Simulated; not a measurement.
Si in space group P6_3/mmc (No. 194; Si on 4f) at seven volumes, plane-wave PAW PBEsol, shape and atoms relaxed at each. One row is withheld.

```tsv
V (Å³/atom)	P (GPa)
18.230	10.79
18.831	6.62
19.432	3.05
20.033	0.00
20.634	-2.61
21.235	?
21.836	-6.72
```

Fit the shown pressures and predict the withheld one.

P = (3/2)B₀(x^(7/2) − x^(5/2))[1 + (3/4)(B′ − 4)(x − 1)] with x = (V₀/V)^(2/3). Least squares on the six rows gives V₀ = 20.033 Å³/atom, B₀ = 93.7 GPa, B′ = 4.24. At V = 21.235, x = 0.9619 and P = -4.83 GPa. The run itself gave -4.83 GPa.

The workflow started from a Materials Project entry (that database holds measured and hypothetical structures alike); the Crystallography Open Database copy checked does not list it. It is not the phase usual at ambient conditions (space group No. 227). The cell was relaxed with PBEsol under the symmetry of its start; its stability against distortions is not shown here.

Potentials: the earlier of the program's two PAW sets. The files were generated under PBE; for other functionals the program regenerates the frozen cores, and for LDA and PBEsol the local potential too.
